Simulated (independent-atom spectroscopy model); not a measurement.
# Ag₃Bi₈S₁₃: ion backscattering

Material: Ag₃Bi₈S₁₃, density 6.673 g/cm³ (from a DFT-relaxed cell). Simulated ion backscattering from a thin film (Rutherford cross sections with L'Ecuyer screening, mean atomic weights, no energy loss or resonances); ideal resolution, and atoms about as light as the ion give no peak.

Conditions: 2 MeV ⁴He ions, scattering angle 160°.

```
energy (keV)  assignment  relative intensity  kinematic factor  cross section (b/sr)
        1229           S                 6.0            0.6145                 0.342
        1732          Ag                12.1            0.8659                  3.01
        1857          Bi               100.0            0.9284                  9.31
```

Q: How do the shares of the listed intensity compare with the atomic fractions?

A: Bi: 84.7 % of the intensity, 33.3 % of the atoms; Ag: 10.3 % of the intensity, 12.5 % of the atoms; S: 5.0 % of the intensity, 54.2 % of the atoms. The Rutherford cross section grows roughly as Z².
